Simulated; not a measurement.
Nb₂NTe₂:
```
CELL_PARAMETERS angstrom
      3.43243     0.00000     0.00000
     -1.71621     2.97257     0.00000
      0.00000     0.00000    39.00000
ATOMIC_POSITIONS crystal
  Te 0.33333 0.66667 0.42123
  Nb 0.66667 0.33333 0.47355
  N  0.00000 0.00000 0.50000
  Nb 0.33333 0.66667 0.52645
  Te 0.66667 0.33333 0.57877
```
Free-standing layer in the xy plane with vacuum along z and no interaction between images.

Relaxed with r²SCAN+D4.

### Question
All from plane-wave PAW r²SCAN+D4, unless another level is named. Give the electronic character.

### Answer
metallic.

### Question
What about the work function?

### Answer
4.25 eV.

### Question
Predict the gap with spin–orbit coupling.

### Answer
none.

Space group P-3m1 (M2XT2 MXene (fcc sites)-type). The layer was typed in or built on a layer type; whether it exists free-standing was not checked. Symmetry was held in the r²SCAN+D4 relaxation; its stability against distortions is not shown here. The workflow began spin-polarised and lost its moments. Spin–orbit coupling is left out wherever it is not named.

Potentials: the later of the program's two PAW sets.
